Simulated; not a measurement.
The relaxed structure here is a generated cell of WS2: the first start was made by placing the elements on the sites of a structure type, and the end was not matched to a known phase here, so it may be hypothetical. Known forms of WS2 include space group No. 194.

The end point of a relaxation of WS2. Space group Pnnm (No. 58), AFLOW prototype AB2_oP6_58_a_g (as in Fe2C). Level of theory: PBE (plane waves to 420 eV, PAW, scalar-relativistic).

Space group Pnnm (No. 58); a = 5.4122 Å, b = 6.0292 Å, c = 3.1762 Å, α = 90.00°, β = 90.00°, γ = 90.00°

| atom | site | symmetry | x | y | z |
|---|---|---|---|---|---|
| W | 2c | ..2/m | 0.0000 | 0.5000 | 0.0000 |
| S | 4g | ..m | 0.2110 | 0.1512 | 0.0000 |

```yaml
volume_per_atom: 17.27 Å³
density: 7.95 g/cm³
band_gap: no gap (metallic)
Density of states at the Fermi level: about 0.46 states/eV/atom (0.05 eV Fermi–Dirac broadening, 9×8×15 k-mesh)
shortest_distances: S–W 2.39 Å; S–S 2.92 Å; W–W 3.18 Å
k-mesh: 9×8×15
```

Band energies at high-symmetry points (eV from the Fermi level; labels of this space group; no spin-orbit coupling), from −5 eV up to 2.3 eV:

```csv
point,energies
Γ,-4.86 -4.08 -3.63 -3.60 -3.46 -2.36 -1.86 -1.31 -0.66 -0.50 -0.49 -0.48 -0.02 0.27 1.03
X,-4.77 -4.77 -4.66 -4.66 -3.68 -3.68 -1.74 -1.74 -1.57 -1.57 -1.44 -1.44 1.32 1.32 1.53 1.53
S,-4.34 -4.34 -3.79 -3.79 -3.65 -3.65 -2.91 -2.91 -2.08 -2.08 -0.88 -0.88 0.16 0.16 2.06 2.06
Y,-4.60 -4.60 -3.54 -3.54 -1.89 -1.89 -1.84 -1.84 -1.04 -1.04 1.30 1.30 1.44 1.44
Z,-4.53 -4.53 -4.20 -4.20 -2.48 -2.48 0.00 0.00 1.49 1.49
U,-4.45 -4.45 -3.64 -3.64 -1.17 -1.17 -0.80 -0.80 0.06 0.06
R,-4.80 -4.80 -4.75 -4.75 -2.59 -2.59 -2.23 -2.23 -0.33 -0.33 0.52 0.52
T,-4.51 -4.51 -3.91 -3.91 -3.04 -3.04 -2.87 -2.87 -1.58 -1.58 1.34 1.34
```

No spin polarisation in the result.

It was reached from a disturbed copy of a P4₂/mnm (No. 136) cell (rutile type), against which it lies -0.03 eV/atom.
